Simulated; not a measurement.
CsCl:
```
CsCl
1.0
    0.00000     3.44904     3.44904
    3.44904     0.00000     3.44904
    3.44904     3.44904     0.00000
Cs Cl
1 1
Cartesian
  0.00000   0.00000   0.00000
  3.44904   3.44904   3.44904
```

Relaxed with PBEsol.

Task: Decompose the optical modes at the zone centre into irreducible representations, and say which are infrared and Raman allowed.

Result: Point group m-3m: Γ_opt = T1u. Infrared: T1u. Raman: none.

Task: Assign frequencies (DFPT, DFT-PBEsol with PAW potentials; without the LO–TO term).

Result: T1u 97 cm⁻¹.

Space group Fm-3m (rock salt). The first step of the workflow began from a Materials Project structure, measured or hypothetical; the Crystallography Open Database files this formula in space group No. 225, but the cells were not matched. It is not the phase usual at ambient conditions (space group No. 221). The cell was relaxed with PBEsol under the symmetry of its start; its stability against distortions is not shown here. Scalar-relativistic: spin–orbit coupling is off unless named, which matters more the heavier the elements.

Potentials: the earlier of the program's two PAW sets. The files were generated under PBE; for other functionals the program regenerates the frozen cores, and for LDA and PBEsol the local potential too.
